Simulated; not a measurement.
LaAlO₃:
```xyz
5
Lattice="3.7715 0.0000 0.0000 0.0000 3.7715 0.0000 0.0000 0.0000 3.7715" Properties=species:S:1:pos:R:3 pbc="T T T"
La     1.8858     1.8858     1.8858
Al     0.0000     0.0000     0.0000
O      0.0000     1.8858     0.0000
O      1.8858     0.0000     0.0000
O      0.0000     0.0000     1.8858
```

x, y and z are the axes in which the lattice vectors are written.

Task: Give the high-frequency dielectric tensor and the Born effective charge tensors of the independent atoms from DFPT, the unnamed program at the PBEsol level (PAW).

Result: 
ε∞:
```
4.87  0.00  0.00
0.00  4.87  0.00
0.00  0.00  4.87
```
Z* of atom 1 (La), rows: field, columns: displacement, in e:
```
4.49  0.00  0.00
0.00  4.49  0.00
0.00  0.00  4.49
```
Z* of atom 2 (Al), rows: field, columns: displacement, in e:
```
2.90  0.00  0.00
0.00  2.90  0.00
0.00  0.00  2.90
```
Z* of atom 3 (O), rows: field, columns: displacement, in e:
```
-2.48   0.00   0.00
 0.00  -2.43   0.00
 0.00   0.00  -2.48
```

Space group Pm-3m (cubic perovskite). This is a known high-temperature phase of the composition, computed here at zero pressure and temperature. Symmetry was held in the PBEsol relaxation. At this level the phase is dynamically unstable (imaginary phonons). Spin–orbit coupling is left out wherever it is not named.

Potentials: the earlier of the program's two PAW sets. The files were generated under PBE; for other functionals the program regenerates the frozen cores, and for LDA and PBEsol the local potential too.
